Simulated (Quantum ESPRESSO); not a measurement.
```
Li6NP
1.0
    3.96424     0.00000     0.00000
   -1.98212     3.43313     0.00000
    0.00000     0.00000     6.95811
Li N P
6 1 1
Direct
  0.00000   0.00000   0.25000
  0.00000   0.00000   0.75000
  0.33333   0.66667   0.55440
  0.66667   0.33333   0.40671
  0.66667   0.33333   0.09329
  0.33333   0.66667   0.94560
  0.33333   0.66667   0.25000
  0.66667   0.33333   0.75000
```
The cell was made here from a computed Materials Project entry: one of 2 P replaced by N, cell and atoms relaxed (PBE without dispersion, pw.x of a modified build of Quantum ESPRESSO, symmetry kept). The parent is Li3P in P6₃/mmc; whether this form has been observed was not checked. The swapped cell is a model, not a known phase. Stability against distortions was not tested.

A lattice sum over point charges, one formal value an element (Li +1, P -3, N -3), with no Sternheimer factor, costs far less than a self-consistent run. Taken along the main axis of each site's self-consistent tensor, it gives:

```
site              V along that axis, point charges (a.u.)
----------------  ---------------------------------------
Li1 (atom 1)                                        0.076
Li2 (atom 2)                                        0.096
Li3 (atoms 3, 6)                                   -0.072
N (atom 7)                                          0.006
P (atom 8)                                          0.007
```

**Question.** How do the values of PBE PAW (JTH datasets; density from pw.x of Quantum ESPRESSO, gradients reconstructed from it by a script) compare?

**Answer.** 
```tsv
site	Vzz, PAW (a.u.)	PAW over point charges
Li1	0.036	0.5
Li2	0.037	0.4
Li3	-0.028	0.4
N	-0.152	-26
P	0.316	46
```
Along that axis the sign differs on N.  Cores are frozen. Against all-electron runs on small test molecules, this scheme's |Vzz| missed by +6 % on Li, under 1 % on N. P had no test against all-electron runs.
